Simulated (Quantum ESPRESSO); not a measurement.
## Electric field gradients in MgSe (changed cell)

```
MgSe
1.0
    0.00000     2.99862     2.95409
    2.95409     0.00000     2.95409
    2.95409     2.99862     0.00000
Mg Se
1 1
Direct
  0.00000   0.00000   0.00000
  0.25000   0.25000   0.25000
```
The cell was made here from a computed Materials Project entry: strained by +1 % along the cube axis and by -0.5 % across it, atoms relaxed (PBE without dispersion, pw.x of a modified build of Quantum ESPRESSO, symmetry kept). The parent is MgSe in F-43m; whether this form has been observed was not checked. Stability against distortions was not tested.

Convention: |Vzz| is the largest principal value, η_Q = (Vxx − Vyy)/Vzz, |C_Q| = |eQVzz/h|. Cores are frozen. Se had no test against all-electron runs.

Quadrupole moments taken as inputs (sizes, barn, from the tables of PySCF and pymatgen): ²⁵Mg 0.199.

Problem. What do the calculations give at each independent site (field gradients by a PBE PAW density (pw.x of Quantum ESPRESSO, JTH datasets) with the all-electron reconstruction of Petrilli and co-workers, 20 Ha, k-mesh 7×7×7 through Γ)?

Solution. 
```
site         site symmetry  Vzz (10²¹ V/m²)   η_Q        ∣C_Q∣ (MHz)
-----------  -------------  ---------------  ----  -----------------
Mg (atom 1)           -4m2        under 0.2     –  under 0.94 (²⁵Mg)
Se (atom 2)           -4m2             0.43  0.00                  –
```
